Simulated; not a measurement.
SiGe (wurtzite, P6_3mc) under volume change, DFT-PBEsol with PAW potentials, shape and atoms relaxed at each volume.

```
V (Å³/atom)  E − E(relaxed) (meV/atom)  P (GPa)  gap on the k-mesh (eV)
-----------  -------------------------  -------  ----------------------
19.315                            51.7     9.44                    0.17
19.951                            21.7     5.77                    0.24
20.588                             5.1     2.65                    0.30
21.225                             0.0     0.00                    0.35
21.862                             4.6    -2.24                    0.31
22.498                            17.4    -4.14                    0.24
23.135                            37.1    -5.74                    0.16
```

Question: What does a third-order Birch–Murnaghan fit give for V₀, B₀ and B′?

Answer: V₀ = 21.23 Å³/atom, B₀ = 80.9 GPa, B′ = 4.5.

The workflow started from a Materials Project entry (that database holds measured and hypothetical structures alike); the Crystallography Open Database copy checked does not list it. Whether it is the stable phase at ambient conditions was not checked. The cell was relaxed with PBEsol under the symmetry of its start; of distortions, only those at the zone centre were tested. Scalar-relativistic: spin–orbit coupling is off unless named, which matters more the heavier the elements.

Potentials: the later of the program's two PAW sets.
